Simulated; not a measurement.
Ge₂Pt:
Space group Pnnm (No. 58); a = 5.779 Å, b = 6.202 Å, c = 2.920 Å, α = 90.00°, β = 90.00°, γ = 90.00°

```
atom  site  symmetry       x       y       z
----  ----  --------  ------  ------  ------
Ge      4g       ..m  0.1672  0.6279  0.0000
Pt      2a     ..2/m  0.0000  0.0000  0.0000
```

Relaxed with PBEsol.

Q: Decompose the optical modes at the zone centre into irreducible representations, and say which are infrared and Raman allowed.

A: Point group mmm: Γ_opt = 2Ag + 2Au + 2B1g + B1u + B2g + 3B2u + B3g + 3B3u. Infrared: B1u, B2u, B3u. Raman: Ag, B1g, B2g, B3g.

Q: Assign frequencies (DFPT, PBEsol in a plane-wave PAW code).

A: Au 73, B2u 92, B2g 102, B3u 103, B3g 104, Au 121, B1u 128, B2u 149, B3u 151, Ag 194, B3u 222, B2u 222, B1g 231, Ag 232, B1g 253 cm⁻¹.

Subscripts of B labels follow the axes of the standard setting.

The first step of the workflow began from a Materials Project structure, measured or hypothetical; the Crystallography Open Database files this formula in space group No. 58, but the cells were not matched. Whether it is the stable phase at ambient conditions was not checked. Symmetry was held in the PBEsol relaxation; of distortions, only those at the zone centre were tested. No spin polarisation was allowed. As this level gives no gap, phonon frequencies hold no LO–TO term and depend on the k-mesh and smearing (Fermi–Dirac, 0.1 eV here). Spin–orbit coupling is left out wherever it is not named.

Potentials: the later of the program's two PAW sets.
